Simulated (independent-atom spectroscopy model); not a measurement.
Calculated thin-foil intensities (RBEB ionisation, xraylib yields and rates) for an ideal detector. Only a fixed set of main lines is modelled (Kα, Kβ; from Sc Lℓ, Lη, Lα, Lβ1-4,6,15, Lγ1-3; from Gd Mα and Mβ, which are rough), and Siegbahn partners within 80 eV are merged at their weighted mean. Lines under 0.5 % are left out. Conditions: 100 keV beam, spectrum up to 10 keV.

Q: Every element of the compound shows at least one peak. Which elements are present, and in what ratio?

```tsv
energy (keV)	relative intensity
0.525	100.0
2.253	2.1
2.382	0.63
2.558	56.6
2.683	20.4
2.755	4.7
2.767	2.0
2.836	3.1
2.957	0.60
2.965	1.1
3.133	52.9
3.181	0.78
3.317	20.4
3.389	5.1
3.528	5.3
3.718	2.1
3.951	0.95
```

In this model the signal per atom, relative to the largest, is 0.505 for the peak at 0.525, 1.00 for the peak at 2.558, 0.935 for the peak at 3.133.

A: Cd₂Ru₂O₇. Assignments: 0.525 O Kα1,2, 2.253 Ru Lℓ, 2.382 Ru Lη, 2.558 Ru Lα1,2, 2.683 Ru Lβ1, 2.755 Ru Lβ3,4, 2.767 Cd Lℓ, 2.836 Ru Lβ2,15, 2.957 Cd Lη, 2.965 Ru Lγ1, 3.133 Cd Lα1,2, 3.181 Ru Lγ2,3, 3.317 Cd Lβ1, 3.389 Cd Lβ3,4, 3.528 Cd Lβ2,15, 3.718 Cd Lγ1, 3.951 Cd Lγ2,3. Intensity over signal per atom gives O 100.0/0.505 ≈ 200, Ru 56.6/1.00 ≈ 57, Cd 52.9/0.935 ≈ 57, in the ratio 7 : 2 : 2.
